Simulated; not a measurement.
Input:

Input:
```yaml
crystal:
  lattice:
    - [4.6696320267, 0.0, 0.0]
    - [-2.3348160134, 4.0440199615, 0.0]
    - [0.0, 0.0, 2.85955]
  atoms:
    - { symbol: Nb, position: [0.0, 0.0, 0.0] }
    - { symbol: Nb, position: [0.6666666667, 0.3333333333, 0.5] }
    - { symbol: Nb, position: [0.3333333333, 0.6666666667, 0.5] }
kpoints:
  mp_grid: { grid: [8, 8, 11] }
basis: { xc_grid: 2 }
hamiltonian:
  xc: pbe
  pseudopotentials: { paw: { folder: ./paw }, kind: paw }
scf:
  occupations: { method: gaussian, width: 0.1 }
relax:
  f_tol: 0.02
  max_steps: 150
  cell: {}
output: { eigenvalues: true }
```

Output (shortened):

```
Pseudopotential: Nb, paw, valence charge 13
Functional definition: PBE
Crystal: 3 atoms, lattice volume = 54.000 Å³
Basis set: ecut = 420 eV, 1071 PW (Γ), exchange–correlation on 64×64×40 points (8 copies of the dense FFT grid, shifted against one another)
Bands: 24, of which v1, the nominal top of the filled ones, is band 20 counted from 1 (19 counted from 0)
Symmetry: 24 space group operations
Space group: P6/mmm (ITA 191), of the structure as read, at distance tolerance 3.8e-5 Å
k-points: 60 of 704
SCF 1 converged in 7 iterations: F = -13656.017915 eV  dr2 = 8.09e-9
relax step   1: F+E_penalty+E_count = -13656.01791540 eV  Δ(F+E_penalty+E_count) = +0.000e0 eV  max|allowed force component| = 1.850e-16 eV/Å  Δτ_max = 0.0000 Å  P = +4.850 GPa  Ω = 54.000 Å³  (7 SCF iters, dr2 threshold 1.00e-7 eV, accepted)
Crystal: 3 atoms, lattice volume = 56.288 Å³
Basis set: ecut = 420 eV, 1107 PW (Γ), exchange–correlation on 64×64×40 points (8 copies of the dense FFT grid, shifted against one another)
the search or the solves at the SCF's close seem to have found levels that the self-consistency loop had missed (the run counts 1) …
SCF 2 converged in 6 iterations: F = -13656.331638 eV  dr2 = 1.05e-8
relax step   2: F+E_penalty+E_count = -13656.33163772 eV  Δ(F+E_penalty+E_count) = -3.137e-1 eV  max|allowed force component| = 7.401e-17 eV/Å  Δτ_max = 0.0000 Å  P = -2.636 GPa  Ω = 56.288 Å³  energy of the carried Pulay correction = -3.720e-4 eV  (6 SCF …
Crystal: 3 atoms, lattice volume = 55.308 Å³
Basis set: ecut = 420 eV, 1083 PW (Γ), exchange–correlation on 64×64×40 points (8 copies of the dense FFT grid, shifted against one another)
SCF 3 converged in 6 iterations: F = -13656.342160 eV  dr2 = 3.97e-10
relax step   3: F+E_penalty+E_count = -13656.34215986 eV  Δ(F+E_penalty+E_count) = -1.052e-2 eV  max|allowed force component| = 1.665e-16 eV/Å  Δτ_max = 0.0000 Å  P = +0.343 GPa  Ω = 55.308 Å³  energy of the carried Pulay correction = -2.367e-4 eV  (6 SCF …
Crystal: 3 atoms, lattice volume = 55.416 Å³
SCF 4 converged in 6 iterations: F = -13656.343173 eV  dr2 = 2.81e-11
relax step   4: F+E_penalty+E_count = -13656.34317317 eV  Δ(F+E_penalty+E_count) = -1.013e-3 eV  max|allowed force component| = 1.357e-16 eV/Å  Δτ_max = 0.0000 Å  P = -0.062 GPa  Ω = 55.416 Å³  energy of the carried Pulay correction = -2.501e-4 eV  (6 SCF …
Crystal: 3 atoms, lattice volume = 55.393 Å³
SCF 5 converged in 6 iterations: F = -13656.343183 eV  dr2 = 2.25e-13
relax step   5: F+E_penalty+E_count = -13656.34318261 eV  Δ(F+E_penalty+E_count) = -9.436e-6 eV  max|allowed force component| = 1.604e-16 eV/Å  Δτ_max = 0.0000 Å  P = +0.006 GPa  Ω = 55.393 Å³  energy of the carried Pulay correction = -2.470e-4 eV  (6 SCF …
Crystal: 3 atoms, lattice volume = 55.393 Å³
Basis set: ecut = 420 eV, 1083 PW (Γ), exchange–correlation on 72×72×36 points (8 copies of the dense FFT grid, shifted against one another)
SCF 6 converged in 6 iterations: F = -13656.343557 eV  dr2 = 2.31e-13
relax step   6: F+E_penalty+E_count = -13656.34355676 eV  Δ(F+E_penalty+E_count) = -3.741e-4 eV  max|allowed force component| = 1.604e-16 eV/Å  Δτ_max = 0.0000 Å  P = +0.007 GPa  Ω = 55.393 Å³  stress off target by 1.11e-2 GPa  SCF on the basis re-selected at …
SCF converged after 6 iterations
Free energy (F): -13656.343557 eV
Harris-Foulkes:  -13656.343557 eV  (|F-HF|=1.82e-12)
Internal energy: -13656.325853 eV  (E = F + TS)
E sigma→0 (E₀):  -13656.334705 eV
Entropy (-TS):   -0.017704 eV (-5.901 meV/atom)
Fermi energy:    17.518146 eV
--- Per-component energies (eV) ---
  E_band       = -222.616630
  E_kinetic    = 1118.971627
  E_local      = -2004.946770  (includes V_loc(G=0)·N_el)
  E_nonlocal   = 285.392376
  E_hartree    = 666.559706
  E_xc         = -496.875190
  E_vxc        = -601.546655  (∫ρ·V_xc dr)
  E_paw        = -9246.798043  (= ΣΔE_a)
  E_vpaw       = -353.606743  (= ΣTr[D̂ρ^β])
  E_aug_tail   = 0.000122  (compensation charges beyond the density's cutoff)
  E_ewald      = -3978.629681
  E_smearing   = -0.017704  (= −TS)
  E_closure    =  0.000000  (closes the sum)
  Σ components = -13656.343557   (vs F -13656.343557, Δ=0.00e0)
--- Forces (eV/Å), atoms counted from 1 ---
  atom   1  Nb     0.00000000     0.00000000     0.00000000
  atom   2  Nb     0.00000000     0.00000000     0.00000000
  atom   3  Nb     0.00000000     0.00000000     0.00000000
  max |Σ_I F_I| component: 3.70e-17 eV/Å
--- Stress (GPa, compression-positive) ---
        0.011099       0.000000       0.000000
        0.000000       0.011099       0.000000
        0.000000       0.000000      -0.001894
  P = ⅓ Tr σ = 0.0068 GPa (0.068 kbar)
--- Band table (eV; the first three rows and the last of 60) ---
  k-point 0: bands = ["-37.1421", "-36.9458", "-36.9109", "-13.4815", "-13.4815", "-13.2572", "-13.2572", "-12.5722", "-12.5722", "-12.3846", "-12.1855", "-12.1830", "11.4555", "14.2067", "15.8910", "16.3003", "16.3003", "16.3044", "16.3044", "16.5116", …
  k-point 1: bands = ["-37.1234", "-36.9322", "-36.8952", "-13.4648", "-13.4648", "-13.2320", "-13.2320", "-12.5698", "-12.5698", "-12.5138", "-12.3210", "-12.3084", "11.7025", "14.5716", "16.1395", "16.1395", "16.1997", "16.1997", "16.3541", "16.8750", …
  k-point 2: bands = ["-37.0726", "-36.8960", "-36.8530", "-13.4197", "-13.4197", "-13.1617", "-13.1617", "-12.8505", "-12.6746", "-12.6358", "-12.5659", "-12.5659", "12.3677", "15.5276", "15.6428", "15.6428", "15.8954", "15.8954", "17.6755", "17.9642", …
  k-point 59: bands = ["-36.8181", "-36.7933", "-36.7852", "-13.8586", "-13.7963", "-13.7448", "-13.2380", "-13.0059", "-12.8991", "-12.8330", "-12.8058", "-12.5226", "13.5718", "14.8378", "15.1840", "15.3402", "15.7759", "16.3094", "17.1803", "17.6740", …
--- Relaxed structure (5 steps of the walk, 5 accepted, 1 SCFs on fresh bases) ---
  F+E_penalty+E_count = -13656.34355676 eV   max|allowed force component| = 1.604e-16 eV/Å   (the final SCF, on the basis selected at the relaxed cell)
  cell:  # Å, volume = 55.3934 Å³
    - [4.879590915595675, 3.0165138491389695e-11, 0.0]
    - [-2.439795457823961, 4.225849692966541, 0.0]
    - [0.0, 0.0, 2.686337416614888]
  atoms:
    - { symbol: Nb, position: [0.0, 0.0, 0.0] }
    - { symbol: Nb, position: [0.6666666666666665, 0.33333333333333326, 0.49999999999999994] }
    - { symbol: Nb, position: [0.33333333333333326, 0.6666666666666665, 0.49999999999999994] }
```

Cost: around 20 core-seconds (rough) on shared cores.

The start of the workflow was typed in or built on a structure type; neither database checked (COD, Materials Project) lists it. It is not the phase usual at ambient conditions (space group No. 229). The cell was relaxed with PBE under the symmetry of its start; its stability against distortions is not shown here. No spin polarisation was allowed. Scalar-relativistic: spin–orbit coupling is off unless named, which matters more the heavier the elements.

Potentials: the earlier of the program's two PAW sets.

The program is a plane-wave DFT code.
